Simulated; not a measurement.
Unnamed-code input:

Unnamed-code input:
```yaml
crystal:
  lattice:
    - [4.364851144, 0.0, 0.0]
    - [0.0, 4.364851144, 0.0]
    - [0.0, 0.0, 4.364851144]
  atoms:
    - { symbol: Rh, position: [0.0, 0.0, 0.0] }
    - { symbol: Zr, position: [0.5, 0.5, 0.0] }
    - { symbol: Zr, position: [0.5, 0.0, 0.5] }
    - { symbol: Zr, position: [0.0, 0.5, 0.5] }
    - { symbol: H, position: [0.5, 0.5, 0.5] }
kpoints:
  mp_grid: { grid: [9, 9, 9] }
basis: { xc_grid: 2 }
hamiltonian:
  xc: pbe
  pseudopotentials: { paw: { folder: ./paw }, kind: paw }
scf:
  occupations: { method: gaussian, width: 0.05 }
relax:
  f_tol: 0.01
  max_steps: 60
  cell: { stress_tol: 0.015 }
output: { eigenvalues: true }
```

Output (shortened):

```
Relaxation: its limit of steps is 60 (relax.max_steps)
Pseudopotentials: kind: paw
Pseudopotential: Rh, paw, valence charge 17
Pseudopotential: Zr, paw, valence charge 12
Pseudopotential: H, paw, valence charge 1
Functional definition: PBE
Crystal: 5 atoms, lattice volume = 83.159 Å³
Basis set: ecut = 420 eV, 1647 PW (Γ), exchange–correlation on 60×60×60 points (8 copies of the dense FFT grid, shifted against one another)
Bands: 33, of which v1, the nominal top of the filled ones, is band 27 counted from 1 (26 counted from 0)
Symmetry: 48 space group operations
Space group: Pm-3m (ITA 221), of the structure as read, at distance tolerance 4.4e-5 Å
k-points: 35 of 729
Initial density: superposition of atomic densities (chi_scale 0.1, normalization cell, long waves kept (reshape's long-wave potential 0.00 eV rms))
Initial wavefunctions: pseudopotential atomic-orbital guess
Eigensolver: davidson
Functional: x = pbe(κ = 0.804, μ = 0.2195149727645171), c = pbe(β = 0.06672455060314922)
all-band conjugate gradients solve this SCF's bands
SCF 1 converged in 9 iterations: F = -18971.800915 eV  dr2 = 2.24e-8
relax step   1: F+E_penalty+E_count = -18971.80091510 eV  Δ(F+E_penalty+E_count) = +0.000e0 eV  max|allowed force component| = 0.0 eV/Å  Δτ_max = 0.0000 Å  P = -0.166 GPa  Ω = 83.159 Å³  (9 SCF iters, dr2 threshold 1.00e-7 eV, accepted)
density extrapolation: transplant  |δρ|_rms = 4.552e-2 e/Å³  SAD shift = 4.308e-3 e/Å³
Crystal: 5 atoms, lattice volume = 82.787 Å³
Initial density: handed on by an earlier stage of this run
Initial wavefunctions: those handed on with the density
SCF 2 converged in 6 iterations: F = -18971.800737 eV  dr2 = 4.87e-10
relax step   2: F+E_penalty+E_count = -18971.80073670 eV  Δ(F+E_penalty+E_count) = +1.784e-4 eV  max|allowed force component| = 0.0 eV/Å  Δτ_max = 0.0000 Å  P = +0.399 GPa  Ω = 82.787 Å³  energy of the carried Pulay correction = +9.051e-5 eV  (6 SCF iters, …
density extrapolation: transplant  |δρ|_rms = 4.569e-2 e/Å³  SAD shift = 3.045e-3 e/Å³
Crystal: 5 atoms, lattice volume = 83.050 Å³
SCF 3 converged in 8 iterations: F = -18971.800998 eV  dr2 = 1.65e-12
relax step   3: F+E_penalty+E_count = -18971.80099827 eV  Δ(F+E_penalty+E_count) = -8.317e-5 eV  max|allowed force component| = 0.0 eV/Å  Δτ_max = 0.0000 Å  P = -0.001 GPa  Ω = 83.050 Å³  energy of the carried Pulay correction = +2.656e-5 eV  (8 SCF iters, accepted)
Crystal: 5 atoms, lattice volume = 83.050 Å³
Initial wavefunctions: pseudopotential atomic-orbital guess (no wavefunctions were taken with the density)
SCF 4 converged in 8 iterations: F = -18971.800972 eV  dr2 = 8.95e-16
relax step   4: F+E_penalty+E_count = -18971.80097179 eV  Δ(F+E_penalty+E_count) = +2.648e-5 eV  max|allowed force component| = 0.0 eV/Å  Δτ_max = 0.0000 Å  P = -0.001 GPa  Ω = 83.050 Å³  stress off target by 6.47e-4 GPa  SCF on the basis re-selected at this …
SCF converged after 8 iterations
Stability not checked: this state was not tested for a lower state beside it, because too few of the mixer's solves of this state at the end of the SCF gave a …
Free energy (F): -18971.800972 eV
Harris-Foulkes:  -18971.800972 eV  (|F-HF|=0.00e0)
Internal energy: -18971.795690 eV  (E = F + TS)
E sigma→0 (E₀):  -18971.798331 eV
Entropy (-TS):   -0.005282 eV (-1.056 meV/atom)
Fermi energy:    15.486934 eV
--- Per-component energies (eV) ---
  E_band       = -418.093213
  E_kinetic    = 1501.873836
  E_local      = -3707.335417  (includes V_loc(G=0)·N_el)
  E_nonlocal   = 524.344111
  E_hartree    = 1325.724782
  E_xc         = -676.280808
  E_vxc        = -815.172602  (∫ρ·V_xc dr)
  E_paw        = -12496.025643  (= ΣΔE_a)
  E_vpaw       = -573.251932  (= ΣTr[D̂ρ^β])
  E_aug_tail   = -0.000772  (compensation charges beyond the density's cutoff)
  E_ewald      = -5444.095779
  E_smearing   = -0.005282  (= −TS)
  E_closure    = 0.000000  (closes the sum)
  Σ components = -18971.800972   (vs F -18971.800972, Δ=0.00e0)
--- Forces (eV/Å), atoms counted from 1 ---
  atom   1  Rh     0.00000000     0.00000000     0.00000000
  atom   2  Zr     0.00000000     0.00000000     0.00000000
  atom   3  Zr     0.00000000     0.00000000     0.00000000
  atom   4  Zr     0.00000000     0.00000000     0.00000000
  atom   5  H      0.00000000     0.00000000     0.00000000
  max |Σ_I F_I| component: 0.0 eV/Å
--- Stress (GPa, compression-positive) ---
       -0.000647       0.000000       0.000000
        0.000000      -0.000647       0.000000
        0.000000       0.000000      -0.000647
  P = ⅓ Tr σ = -0.0006 GPa (-0.006 kbar)
  The stress holds the Pulay correction. Without it, at fixed plane waves, as pw.x and ABINIT print it: P = -0.0397 GPa
  The stress includes an estimate of the error left by incomplete SCF convergence (largest component  0.0000 GPa; it does not cover the PAW one-centre terms).
--- Band table (eV; the first three rows and the last of 35) ---
  k-point 0: bands = ["-62.4965", "-33.2233", "-32.9985", "-32.9985", "-30.3717", "-30.3717", "-30.3717", "-11.6575", "-11.6575", "-11.6575", "-11.0431", "-11.0431", "-11.0431", "-10.7569", "-10.7569", "-10.7569", "7.0825", "10.2712", "11.8359", "11.8359", …
  k-point 1: bands = ["-62.4965", "-33.2175", "-33.0046", "-32.9984", "-30.3717", "-30.3717", "-30.3715", "-11.6428", "-11.6428", "-11.6359", "-11.0489", "-11.0489", "-11.0460", "-10.7905", "-10.7683", "-10.7683", "7.1988", "10.3914", "11.9083", "11.9251", …
  k-point 2: bands = ["-62.4965", "-33.2010", "-33.0218", "-32.9982", "-30.3717", "-30.3717", "-30.3709", "-11.6023", "-11.6023", "-11.5721", "-11.0671", "-11.0671", "-11.0533", "-10.8846", "-10.7969", "-10.7969", "7.5138", "10.7326", "12.1063", "12.1644", …
  k-point 34: bands = ["-62.4964", "-33.0763", "-33.0693", "-33.0693", "-30.3727", "-30.3727", "-30.3726", "-12.0859", "-11.5219", "-11.5178", "-11.5178", "-10.8282", "-10.8282", "-10.7555", "-10.7555", "-10.7535", "10.6807", "11.8918", "11.9416", "11.9416", …
  band table: 33 of 33 bands, residual norms ≤ 1.0e-3 eV
--- Relaxed structure (3 steps of the walk, 2 accepted, 1 SCFs on fresh bases) ---
  F+E_penalty+E_count = -18971.80097179 eV   max|allowed force component| = 0.0 eV/Å   (the final SCF, on the basis selected at the relaxed cell)
to start a new deck from the relaxed geometry:
  cell:  # Å, volume = 83.0496 Å³
    - [4.362940022484307, 0.0, 0.0]
    - [0.0, 4.362940022484307, 0.0]
    - [0.0, 0.0, 4.362940022484307]
  atoms:
    - { symbol: Rh, position: [-4.915948339835013e-47, 2.800752880688315e-48, 2.842555162489634e-48] }
    - { symbol: Zr, position: [0.5, 0.5, 7.859264630026101e-48] }
    - { symbol: Zr, position: [0.5, -1.0890179811270651e-47, 0.5] }
    - { symbol: Zr, position: [4.346583609787433e-48, 0.5, 0.5] }
    - { symbol: H, position: [0.5, 0.5, 0.5] }
```

Cost: around 25 core-seconds (rough) on shared cores.

The start of the workflow was typed in or built on a structure type; neither database checked (COD, Materials Project) lists it. Its standing as an ambient phase is unchecked. The cell was relaxed with PBE under the symmetry of its start; its stability against distortions is not shown here. The run is not spin-polarised. Spin–orbit coupling is left out wherever it is not named.

Potentials: the earlier of the program's two PAW sets.

The unnamed code is a plane-wave DFT program.
